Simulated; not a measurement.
**Formation energy of NaTl-type ThPb**

Computed with an electronic-structure code (plane waves, PAW, 420 eV cutoff): PBEsol, scalar-relativistic, no spin polarisation, Γ-centred 8×8×8 mesh, 0.05 eV Gaussian smearing. The datasets are the program's generated set soft_2.

This is a trial structure; measured cells of the compound in the Crystallography Open Database are in space group I41/amd.

The structure is cubic, space group Fd-3m (No. 227). The conventional cell has a = 7.786 Å, b = 7.786 Å, c = 7.786 Å, α = 90.00°, β = 90.00°, γ = 90.00°. Th (site symmetry -43m) is surrounded by 4 Th at 3.37 Å and 4 Pb at 3.37 Å. Pb (site symmetry -43m) has 4 Th at 3.37 Å and 4 Pb at 3.37 Å as nearest neighbours. (Shells end 15 % past the nearest neighbour.)

The elements were computed in their standard states with the same datasets, cutoff and functional (metals past bismuth relaxed, though not below 94.5 % of their measured volumes, the rest of the way estimated from pressure and bulk modulus). Absolute energies hang on the potentials; compare differences alone.

Energy of the relaxed cell (4 atoms, smearing extrapolated to zero): -49621.584 eV. Elements, in eV/atom: Th -13056.138, Pb -11754.948.

Question: What is the formation energy?

Answer: [-49621.584 − (2 × -13056.138 + 2 × -11754.948)] / 4 = 0.15 eV/atom, or 14 kJ per mole of atoms.

The value is for 0 K, without zero-point energy. A positive value means that this structure is unstable even against the elements at this level.

Spin–orbit coupling, which matters for such heavy elements, is left out.

Run times: 5 of the runs behind this (PBEsol single point; inputs of 4 atoms) needed 3.6 to 12 s of wall time each (median 3.8 s), on 4 threads (processor not recorded). The program was a development build.
